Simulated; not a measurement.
# Relaxing NaSr2

These are results of an electronic-structure code, DFT PBE, scalar-relativistic, plane waves, PAW, not measurements. Run with 420 eV cutoff, 14×14×14 k-mesh, Gaussian smearing of 0.10 eV, no spin polarisation.

What was changed in Sr2Mg: Mg → Na on all its sites, cell and atoms relaxed.

Input:

```yaml
crystal:
  lattice:
    - [-2.1756604729, 2.1756604729, 7.4664549674]
    - [2.1756604729, -2.1756604729, 7.4664549674]
    - [2.1756604729, 2.1756604729, -7.4664549674]
  atoms:
    - { symbol: Sr, position: [0.3574051246, 0.3574051246, 0.0] }
    - { symbol: Sr, position: [0.6425948754, 0.6425948754, 0.0] }
    - { symbol: Na, position: [0.0, 0.0, 0.0] }
basis:
  ecutwfc: 420
kpoints:
  mp_grid: { grid: [14, 14, 14] }
hamiltonian:
  xc: pbe
scf:
  occupations: { method: gaussian, width: 0.1 }
output:
  forces: true
  stress: true
  eigenvalues: true
relax:
  adjacent_minimum: "off"
  f_tol: 0.01
  max_steps: 60
  cell: { stress_tol: 0.1 }
```

F is the free energy. Steps run on the plane waves of an earlier cell, but the last one, and at times one on the way, on a freshly chosen basis, so a repeated geometry can differ a little in energy.

Steps:

```csv
step,F − F(1) (eV),largest force component (eV/Å),V (Å³/atom),P (GPa)
1,0.0000,0.416,47.123,0.52
2,-0.0604,0.175,47.238,0.42
3,-0.0776,0.004,48.062,0.23
4,-0.0795,0.002,48.724,0.07
5,-0.0795,0.002,48.724,0.07
```

Relaxed structure:

```xyz
3
Lattice="-2.2077 2.2077 7.4979 2.2077 -2.2077 7.4979 2.2077 2.2077 -7.4979" Properties=species:S:1:pos:R:3 pbc="T T T"
Sr    0.0000    0.0000    5.1863
Sr    0.0000    0.0000    9.8094
Na    0.0000    0.0000    0.0000
```

It takes space group I4/mmm (No. 139, tetragonal). Conventional cell: a = 4.415 Å, b = 4.415 Å, c = 14.996 Å, α = 90.00°, β = 90.00°, γ = 90.00°. Sr (site symmetry 4mm) is surrounded by 4 Na at 3.88 Å and 8 Sr at 4.24 to 4.42 Å. Na (site symmetry 4/mmm) is surrounded by 8 Sr at 3.88 Å and 4 Na at 4.42 Å.

The run converged. The run took of the order of 3 core-minutes.